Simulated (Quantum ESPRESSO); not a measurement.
# CsSnI$_{3}$: field gradients at the nuclei

```yaml
crystal:
  lattice:
    - [8.66039, 0.00000, 0.00000]
    - [0.00000, 8.66039, 0.00000]
    - [0.00000, 0.00000, 6.36120]
  atoms:
    - { symbol: Cs, position: [0.00000, 0.50000, 0.00000] }
    - { symbol: Cs, position: [0.50000, 0.00000, 0.00000] }
    - { symbol: Sn, position: [0.50000, 0.50000, 0.50000] }
    - { symbol: Sn, position: [0.00000, 0.00000, 0.50000] }
    - { symbol: I, position: [0.80659, 0.69341, 0.50000] }
    - { symbol: I, position: [0.19341, 0.30659, 0.50000] }
    - { symbol: I, position: [0.30659, 0.80659, 0.50000] }
    - { symbol: I, position: [0.69341, 0.19341, 0.50000] }
    - { symbol: I, position: [0.50000, 0.50000, 0.00000] }
    - { symbol: I, position: [0.00000, 0.00000, 0.00000] }
```
Geometry: a computed entry of the Materials Project; it was not checked against measured cells. It is CsSnI3 in P4/mbm; whether this form has been observed was not checked. Stability against distortions was not tested.

Computed: field gradients by PBE PAW (JTH datasets; density from pw.x of a modified build of Quantum ESPRESSO, gradients reconstructed from it by a script), 20 Ha, k-mesh 3×3×4 through Γ.

```json
[
 {"site": "Cs (atoms 1, 2)", "site symmetry": "mmm", "Vzz (10²¹ V/m²)": "3.68", "η_Q": "0.47", "∣C_Q∣ (MHz)": "0.31 (¹³³Cs)"},
 {"site": "Sn (atoms 3, 4)", "site symmetry": "4/m", "Vzz (10²¹ V/m²)": "2.46", "η_Q": "0.00", "∣C_Q∣ (MHz)": "–"},
 {"site": "I1 (atoms 5, 6, 7, 8)", "site symmetry": "m2m", "Vzz (10²¹ V/m²)": "37.17", "η_Q": "0.00", "∣C_Q∣ (MHz)": "626 (¹²⁷I)"},
 {"site": "I2 (atoms 9, 10)", "site symmetry": "4/m", "Vzz (10²¹ V/m²)": "37.71", "η_Q": "0.00", "∣C_Q∣ (MHz)": "635 (¹²⁷I)"}
]
```

Quadrupole moments taken as inputs (sizes, barn, from the tables of PySCF and pymatgen): ¹³³Cs 0.00343, ¹²⁷I 0.696.

Convention: |Vzz| is the largest principal value, η_Q = (Vxx − Vyy)/Vzz, |C_Q| = |eQVzz/h|. Cores are frozen. Cs, Sn, I had no test against all-electron runs. Spin–orbit coupling is left out, a limit on Cs, Sn, I. Static lattice: thermal averaging is not included.
